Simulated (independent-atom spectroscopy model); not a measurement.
X-ray reflectivity of InP / TiN / CuO / MgO

Simulated: specular X-ray reflectivity by Parratt recursion with Névot-Croce roughness and Henke factors; no beam divergence or background; θ is the grazing angle of incidence, not 2θ. Photon energy 8047.8 eV; layers from the top.

```tsv
layer	density (g/cm³)	thickness (nm)	roughness of its top (nm)
InP	4.15	2.42	0.51
TiN	4.69	29.7	0.12
CuO	5.57	5.84	0.43
MgO	3.58	substrate	0.77
```

(θ (°), log₁₀ R): (0.080, -0.02), (0.110, -0.03), (0.140, -0.03), (0.170, -0.04), (0.200, -0.06), (0.230, -0.08), (0.260, -0.10), (0.290, -0.18), (0.320, -0.66), (0.350, -0.85), (0.380, -1.56), (0.410, -1.32), (0.440, -1.64), (0.470, -2.27), (0.500, -1.82), (0.530, -2.05), (0.560, -2.88), (0.590, -2.39), (0.620, -2.35), (0.650, -2.93), (0.680, -3.12), (0.710, -2.78), (0.740, -3.01), (0.770, -3.51), (0.800, -3.30), (0.830, -3.30), (0.860, -3.65), (0.890, -3.63), (0.920, -3.54), (0.950, -3.86), (0.980, -4.00), (1.010, -3.68), (1.040, -3.78), (1.070, -4.34), (1.100, -4.09), (1.130, -3.79), (1.160, -3.97), (1.190, -4.58), (1.220, -4.18), (1.250, -3.93), (1.280, -4.13), (1.310, -4.59), (1.340, -4.32), (1.370, -4.13), (1.400, -4.28), (1.430, -4.55), (1.460, -4.46), (1.490, -4.36), (1.520, -4.43), (1.550, -4.54)

The reflectivity stays below one half from 0.32° on. Away from its ends the grid shows 11 minima deeper than 0.02 in log₁₀ R, and log₁₀ R is -4.5 at 1.55°. Above the critical angle this step would barely resolve the fastest fringes.
